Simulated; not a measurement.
Nb$_{2}$F$_{2}$N:
```yaml
crystal:
  lattice:
    - [2.97190, 0.00000, 0.00000]
    - [-1.48595, 2.57374, 0.00000]
    - [0.00000, 0.00000, 38.00000]
  atoms:
    - { symbol: F, position: [0.00000, 0.00000, 0.42613] }
    - { symbol: Nb, position: [0.66667, 0.33333, 0.46460] }
    - { symbol: N, position: [0.00000, 0.00000, 0.50000] }
    - { symbol: Nb, position: [0.33333, 0.66667, 0.53540] }
    - { symbol: F, position: [0.00000, 0.00000, 0.57387] }
```
Free-standing layer in the xy plane with vacuum along z and no interaction between images.

Relaxed with PBE.

Problem. Tabulate the total density of states from DFT-PBE with PAW potentials.

Solution. States/eV per cell of 5 atoms, means over 0.25 eV bins, energy of the bin centre from the Fermi level.

```tsv
E (eV)	total
-7.85	8.27
-7.60	11.40
-7.35	5.17
-7.10	5.97
-6.85	3.26
-6.60	1.60
-6.35	5.30
-6.10	4.22
-5.85	2.21
-5.60	4.33
-5.35	0.00
-5.10	0.00
-4.85	0.00
-4.60	0.00
-4.35	0.00
-4.10	0.00
-3.85	0.00
-3.60	1.28
-3.35	1.49
-3.10	1.90
-2.85	1.22
-2.60	1.33
-2.35	0.54
-2.10	1.17
-1.85	1.14
-1.60	1.63
-1.35	2.37
-1.10	1.42
-0.85	0.81
-0.60	0.28
-0.35	1.53
-0.10	2.05
0.15	1.76
0.40	2.49
0.65	2.15
0.90	3.64
1.15	5.02
1.40	7.28
1.65	4.80
1.90	4.50
2.15	6.43
2.40	6.52
2.65	3.69
2.90	2.44
3.15	1.74
3.40	1.52
3.65	2.33
```

Space group P-3m1 (M2XT2 MXene (hcp sites)-type). The layer was typed in or built on a layer type; whether it exists free-standing was not checked. Symmetry was held in the PBE relaxation; its stability against distortions is not shown here. The workflow began spin-polarised and lost its moments. Spin–orbit coupling is left out wherever it is not named.

Potentials: the later of the program's two PAW sets.
